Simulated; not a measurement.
# Rb2H4Pd: a ladder of calculations

Cell of run 1: a computed structure from the Materials Project (it need not be an observed phase), taken as it stands.

```cif
data_Rb2H4Pd
_symmetry_space_group_name_H-M 'P4_2/mnm'
_symmetry_Int_Tables_number 136
_cell_length_a 5.8662
_cell_length_b 5.8662
_cell_length_c 8.5709
_cell_angle_alpha 90.000
_cell_angle_beta 90.000
_cell_angle_gamma 90.000
loop_
_atom_site_label
_atom_site_type_symbol
_atom_site_symmetry_multiplicity
_atom_site_Wyckoff_symbol
_atom_site_fract_x
_atom_site_fract_y
_atom_site_fract_z
Rb Rb 4 d 0.0000 0.5000 0.2500
H5 H 4 e 0.5000 0.5000 0.3078
H9 H 4 f 0.3012 0.6988 0.5000
Pd Pd 2 a 0.5000 0.5000 0.5000
```

One atom of each set is listed.

All runs are DFT with the program (plane waves and PAW, scalar-relativistic unless spin–orbit coupling is named, Γ-centred meshes, Fermi–Dirac smearing where given) in this cell.

Run 1: PBE, atoms as given; 420 eV, 5×5×4 k-points, smearing 0.05 eV.
Run 2: r2SCAN, atoms as given; 500 eV, 5×5×4 k-points, smearing 0.05 eV.
Run 3: PBE, gradients read without the response of the cores, atoms as given; 420 eV, 5×5×4 k-points, smearing 0.05 eV.

```tsv
run	Rb V_zz (η)	H5 V_zz (η)	H9 V_zz (η)	Pd V_zz (η)
1	1.77 (0.00)	0.99 (0.06)	0.98 (0.06)	20.7 (0.02)
2	1.83 (0.00)	0.97 (0.06)	0.97 (0.06)	22.1 (0.01)
3	?	?	?	?
```

V_zz in 10²¹ V/m².

**Question.** Estimate the row of run 3.

**Answer.** Rb: 1.72 (0.00); H5: 0.99 (0.06); H9: 0.98 (0.06); Pd: 22.0 (0.02). It lies nearest to run 2, from whose tensors on these sites it differs by 0.11 at most (largest principal value of the difference, on Pd). Taken one at a time, the functional (r2SCAN with its higher cutoff) moves the tensors on these sites by up to 1.39 (largest principal value of the change, on Pd), the response of the cores by 1.28 (Pd).

Without spin–orbit coupling (the program notes it for Pd and Rb) the gradients can shift by some per cent, and by up to a factor of two, as the program warns. With these PAW files V_zz is typically within 2 to 3 % of all-electron values, but misses above 10 % occur on Pd.

Run times: 3 timed runs behind this (inputs of 14 atoms) took 22 to 50 s of wall time each, on one thread of Arm Neoverse V1. Launch command: `dft run input.yaml --threads 1 --pin off --max-ram 2560MiB --backend cpu --events-out ev --progress --plain --runs-dir out`. The hosts were shared, and the program was a development build.
